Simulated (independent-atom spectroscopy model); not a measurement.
## Cs₂AgBiF₆: calculated X-ray and electron spectroscopy data

Density 5.665 g/cm³ (from a DFT-relaxed cell); formula mass 697 g/mol; mass fractions Cs 38.2 %, Ag 15.5 %, Bi 30.0 %, F 16.4 %.

**Photoelectron survey.** Simulated without chemical shifts from Dirac-Slater cross sections, dipole angular factors and TPP-2M paths; analyser transmission is flat. The TPP-2M gap parameter is set to 0, which shortens the paths if the solid is an insulator. At this photon energy non-dipole terms are ignored and TPP-2M is extrapolated. Listed are full shells bound by more than 14 eV, with kinetic energy above 150 eV and area above 1 % of the strongest (a doublet is listed only if both partners pass the cuts on binding and kinetic energy, and then whole if its stronger partner passes 1 %); Auger lines and the 2s levels of N, O and F are left out, and shallow levels are bands in real solids.

Conditions: photon energy 2984.3 eV, 45° between source and analyser.

```tsv
binding energy (eV)	assignment	relative intensity
22.7	Cs 5s	1.7
23.8	Bi 5d5/2	7.8
26.9	Bi 5d3/2	5.7
58.3	Ag 4p3/2	5.5
63.7	Ag 4p1/2	3.0
77.5	Cs 4d5/2	17.0
79.8	Cs 4d3/2	12.0
92.6	Bi 5p3/2	7.4
97.0	Ag 4s	2.9
119.0	Bi 5p1/2	3.5
157.0	Bi 4f7/2	26.7
159.3	Bi 5s	3.0
161.3	Cs 4p3/2	21.6
162.3	Bi 4f5/2	21.2
172.4	Cs 4p1/2	11.5
232.3	Cs 4s	9.8
368.3	Ag 3d5/2	20.5
374.0	Ag 3d3/2	14.3
440.1	Bi 4d5/2	55.1
464.0	Bi 4d3/2	39.3
573.0	Ag 3p3/2	29.1
603.8	Ag 3p1/2	15.4
678.8	Bi 4p3/2	31.7
685.4	F 1s	51.9
719.0	Ag 3s	12.2
726.6	Cs 3d5/2	91.0
740.5	Cs 3d3/2	63.6
805.2	Bi 4p1/2	13.1
939.0	Bi 4s	9.7
1003.0	Cs 3p3/2	82.1
1071.0	Cs 3p1/2	41.8
1211.0	Cs 3s	28.4
2580.0	Bi 3d5/2	100.0
2688.0	Bi 3d3/2	59.8
```

**X-ray optical constants.** Computed refractive index n = 1 − δ + iβ (Henke tables, independent atoms, no near-edge structure). The attenuation length counts photoabsorption alone, and no critical angle is given where β exceeds 0.3 δ.

| hν (eV) | δ | β | attenuation length (μm) | critical angle (°) |
| --- | --- | --- | --- | --- |
| 66.7 | 3.847e-02 | 6.077e-02 | 0.0243 | – |
| 88.7 | 2.544e-02 | 4.806e-02 | 0.0231 | – |
| 277 | 5.015e-03 | 1.567e-03 | 0.227 | – |
| 524.9 | 1.576e-03 | 9.251e-04 | 0.203 | – |
| 2140 | 1.867e-04 | 3.665e-05 | 1.26 | 1.11 |
| 8070 | 1.501e-05 | 1.568e-06 | 7.80 | 0.314 |
| 12398.4 | 6.307e-06 | 3.251e-07 | 24.5 | 0.203 |

The total electron density is 1.44 per Å³.
